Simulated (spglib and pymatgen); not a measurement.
Film: Sr(ZnAs)2, P-3m1 (No. 164), a = b = 4.2159 Å, c = 7.2710 Å, α = β = 90.00°, γ = 120.00°.

Substrate: GaAs, F-43m (No. 216), a = b = c = 5.7502 Å, α = β = γ = 90.00°; face (111).

Problem. Find a small coincidence cell for low-index faces of Sr(ZnAs)2 on GaAs (111), and its misfit.

Solution. Several could match; the one computed here: lattice matching after Zur and McGill, cells up to 250 Å², about 3 % in length and 1 % in angle, strain as put on the film; geometry alone, chemistry at the interface ignored.

| film face | film meshes | substrate meshes | area (Å²) | side 1 (Å) | side 2 (Å) | angle (°) | strain 1 (%) | strain 2 (%) |
|---|---|---|---|---|---|---|---|---|
| (001) | 12 | 13 | 186.1 | 14.66 | 14.66 | 60.0 | +0.4 | +0.4 |
| (100) | 6 | 13 | 186.1 | 14.66 | 14.66 | 60.0 | +0.8 | +0.5 |
| (110) | none | – | – | – | – | – | – | – |
| (012) | none | – | – | – | – | – | – | – |

GaAs: Coordinates from mp-2534 of the Materials Project (computed, not measured).

Structure: Materials Project mp-7770, relaxed with DFT. By spglib and pymatgen, symprec 0.01 Å.
